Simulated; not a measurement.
Energy landscape near a BaMg$_{3}$ structure

The calculation used an electronic-structure code, DFT PBE, scalar-relativistic, plane waves, PAW.

Plane waves to 420 eV, a k mesh through Γ of 12×8×6 on the computed 4-atom cell and Gaussian smearing (0.10 eV); no spin polarisation.

Reference cell:

```
Ba Mg
1.0
     3.67567    0.00000    0.00000
     0.00000    5.26031    0.00000
     0.00000    0.00000    6.79543
Ba Mg
1 3
Direct
  0.00000 0.00000 0.15934
  0.50000 0.00000 0.65900
  0.50000 0.50000 0.40545
  0.00000 0.50000 0.77620
```

Each variant moves atoms of this cell by the vectors given, if any (Å), and then applies a symmetric strain (tensor components, Cartesian axes). The reference cell isn't relaxed at this level. Energies are per atom at zero smearing, counted from the lowest variant. Pressure is positive in compression.

1. no strain; moves: Mg4 (0.150, 0.000, 0.000)
2. strain (xx yy zz yz xz xy, %) -0.09 -2.35 -3.82 0.00 0.00 0.03; moves: Ba1 (0.000, 0.000, -0.112); Mg2 (0.000, 0.000, 0.148); Mg3 (0.000, 0.000, -0.068); Mg4 (0.000, 0.000, 0.032)
3. strain (xx yy zz yz xz xy, %) 0.43 7.05 5.82 0.00 0.00 0.00; moves: Ba1 (0.000, 0.000, -0.372); Mg2 (0.000, 0.000, 0.322); Mg3 (0.000, 0.000, 0.081); Mg4 (0.000, 0.000, -0.031)
4. strain (xx yy zz yz xz xy, %) -2.78 -1.48 6.87 3.18 0.00 0.00; moves: Ba1 (0.000, 0.127, -0.358); Mg2 (0.000, -0.089, 0.127); Mg3 (0.000, -0.183, 0.109); Mg4 (0.000, 0.145, 0.122)

| result | ΔE (meV/atom) | P (GPa) | largest force (eV/Å) |
| --- | --- | --- | --- |
| A | 0.0 | -0.04 | 0.13 |
| B | 117.3 | -1.22 | 1.02 |
| C | 71.7 | -0.06 | 0.94 |
| D | 27.7 | 1.49 | 0.55 |

Problem. Which variant gave which result?

Solution. A is 1, B is 3, C is 4, D is 2. The pressure falls as the cell grows: from the smallest volume to the largest the variants are 2, 1, 4, 3.

Cost: 4 timed runs behind this (PBE single point; inputs of 4 atoms) took 30 to 41 s of wall time each, on one thread (processor not recorded). The program was a development build.
